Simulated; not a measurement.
MgO, first-principles data

MgO:
Space group P6₃/mmc (No. 194); a = b = 3.4842 Å, c = 4.1857 Å, α = β = 90.00°, γ = 120.00°

| atom | site | symmetry | x | y | z |
|---|---|---|---|---|---|
| Mg | 2c | -6m2 | 0.3333 | 0.6667 | 0.2500 |
| O | 2d | -6m2 | 0.6667 | 0.3333 | 0.2500 |

Space group P6_3/mmc (No. 194); conventional cell a = b = 3.484 Å, c = 4.186 Å, α = β = 90.00°, γ = 120.00°.

Method: the unnamed program at the r²SCAN level (PAW). The cell and atoms are relaxed at this level. Other levels are named where they apply.

Cell and energy:

```
Item                                                          Result
-----------------------------------------------------  -------------
Volume per atom                                             11.00 Å³
Density                                                   3.04 g/cm³
Formation energy from the elements (no fitted shifts)  -2.89 eV/atom
```

Electronic structure:

```
Item                                                                                            Result
--------------------------------------------------------------  --------------------------------------
Band gap                                                                              4.09 eV (direct)
Valence-band maximum                                                                              at Γ
Conduction-band minimum                                                                           at Γ
Electron effective mass                                         0.36, 0.36, 0.40 mₑ (principal values)
Weight of the conduction-edge state by species (Voronoi cells)                         Mg 50 %, O 50 %
Hole effective mass                                               0.43, 2.0, 2.0 mₑ (principal values)
Weight of the valence-edge state by species (Voronoi cells)                             O 94 %, Mg 6 %
HSE06 gap on the r²SCAN cell                                                                   5.04 eV
```

Mechanics:

```
Property                              Value
----------------------------------  -------
Bulk modulus (Birch–Murnaghan fit)  137 GPa
Pressure derivative B′                  4.1
```

Charges:

```
Property                                        Value
--------------------------------  -------------------
Bader charges                     Mg +1.74, O -1.74 e
```

The workflow started from a Materials Project entry (that database holds measured and hypothetical structures alike); the Crystallography Open Database copy checked does not list it. It is not the phase usual at ambient conditions (space group No. 225). The r²SCAN relaxation kept the symmetry of its start; its stability against distortions is not shown here. The references are the lowest solids computed at this level, not always the standard phases (solids in place of the gases).

Potentials: the later of the program's two PAW sets.
